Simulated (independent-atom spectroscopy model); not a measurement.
Calculated thin-foil intensities (RBEB ionisation, xraylib yields and rates) for an ideal detector. Only a fixed set of main lines is modelled (Kα, Kβ; from Sc Lℓ, Lη, Lα, Lβ1-4,6,15, Lγ1-3; from Gd Mα and Mβ, which are rough), and Siegbahn partners within 80 eV are merged at their weighted mean. Lines under 0.5 % are left out. Conditions: 200 keV beam, spectrum up to 40 keV.

Q: Every element of the compound shows at least one peak. Which elements are present, and in what ratio?

```tsv
energy (keV)	relative intensity
0.525	100.0
0.957	3.2
0.984	1.3
1.098	62.3
1.125	28.4
1.193	3.5
4.633	2.5
5.146	0.74
5.228	62.0
5.722	27.2
5.723	4.1
5.829	6.1
5.893	0.57
6.090	10.2
6.604	4.6
6.894	2.4
9.243	57.4
10.263	8.1
36.847	3.3
37.361	6.1
```

In this model the signal per atom, relative to the largest, is 0.535 for the peak at 0.525, 1.00 for the peak at 1.098, 0.995 for the peak at 5.228.

A: NdGaO₃. Assignments: 0.525 O Kα1,2, 0.957 Ga Lℓ, 0.984 Ga Lη, 1.098 Ga Lα1,2, 1.125 Ga Lβ1, 1.193 Ga Lβ3,4, 4.633 Nd Lℓ, 5.146 Nd Lη, 5.228 Nd Lα1,2, 5.722 Nd Lβ1, 5.723 Nd Lβ4, 5.829 Nd Lβ3, 5.893 Nd Lβ6, 6.090 Nd Lβ2,15, 6.604 Nd Lγ1, 6.894 Nd Lγ2,3, 9.243 Ga Kα1,2, 10.263 Ga Kβ1,3, 36.847 Nd Kα2, 37.361 Nd Kα1. Intensity over signal per atom gives O 100.0/0.535 ≈ 190, Ga 62.3/1.00 ≈ 62, Nd 62.0/0.995 ≈ 62, in the ratio 3 : 1 : 1.
